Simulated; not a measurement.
Crystals of one structure type (hcp (Mg type)), relaxed and computed with an electronic-structure code at the PBEsol level (PAW).

```csv
crystal,a (Å),V (Å³/atom),spin order and moments (μB)
Be,2.255,7.83,not spin-polarised
Mg,?,?,not spin-polarised
Sc,3.277,23.63,not spin-polarised
Co,2.456,10.36,ferromagnetic; net 1.56 per atom; largest site about 1.6
Y,3.600,31.30,not spin-polarised
Zr,3.184,22.47,not spin-polarised
Lu,3.443,27.45,not spin-polarised
Tl,3.461,28.59,not spin-polarised
```

Task: Some entries are withheld; supply them.

Result: 
- Mg, a (Å): 3.189
- Mg, V (Å³/atom): 22.49

Spin orders computed, not proven ground states: Co, hcp (Mg type) ferromagnetic. All cells were relaxed under the symmetry of their starts (and spin orders); stability against distortions was not tested throughout. Rows with no word on spin ran without spin polarisation. Spin–orbit coupling is left out wherever it is not named.

Potentials: the earlier of the program's two PAW sets. The files were generated under PBE; for other functionals the program regenerates the frozen cores, and for LDA and PBEsol the local potential too.
